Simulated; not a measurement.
PbI2 (CdI2 type)

```yaml
crystal:
  lattice:
    - [4.55930, 0.00000, 0.00000]
    - [-2.27965, 3.94847, 0.00000]
    - [0.00000, 0.00000, 6.97268]
  atoms:
    - { symbol: Pb, position: [0.00000, 0.00000, 0.00000] }
    - { symbol: I, position: [0.33333, 0.66667, 0.27092] }
    - { symbol: I, position: [0.66667, 0.33333, 0.72908] }
```

In each cell atom 3 (I, nearest neighbour Pb at 3.240 Å; its periodic images, 4.6 Å or more away, move with it) moves by s·(1.000, 0.000, 0.000) (along Cartesian x), the rest being held.

All values below come from PBE-D3(BJ) (plane waves to 420 eV, PAW, scalar-relativistic). k mesh 7×7×4 (Γ-centred), Fermi-Dirac smearing 0.05 eV. E stands for the smeared free energy. PbI2 was relaxed with its symmetry unable to fall. Spin-orbit coupling is left out, though I and Pb are heavy. The PAW data are the program's earlier set. ΔE is measured from the undisplaced structure.

Successive frames, forces in eV/Å:

| frame | ΔE (meV/cell) | F on Pb1 | F on I2 | F on I3 |
|---|---|---|---|---|
| s = -0.776 Å | 550 | (-0.821, -0.740, 1.276) | (-0.646, -0.127, 0.026) | (1.467, 0.866, -1.303) |
| s = -0.582 Å | 304 | (-0.551, -0.389, 0.695) | (-0.520, -0.080, 0.013) | (1.071, 0.468, -0.708) |
| s = -0.388 Å | 133 | (-0.332, -0.164, 0.301) | (-0.364, -0.038, 0.005) | (0.696, 0.202, -0.306) |

Task: What are the energy and the forces in the next frame, s = -0.194 Å?

Result: ΔE (meV/cell) = 33.

| atom | Fx | Fy | Fz |
|---|---|---|---|
| Pb1 | -0.155 | -0.040 | 0.074 |
| I2 | -0.187 | -0.010 | 0.001 |
| I3 | 0.342 | 0.049 | -0.075 |

(For displaced atoms, the force is minus the slope of the energy, and its curvature is a force constant, which sets phonon frequencies.)
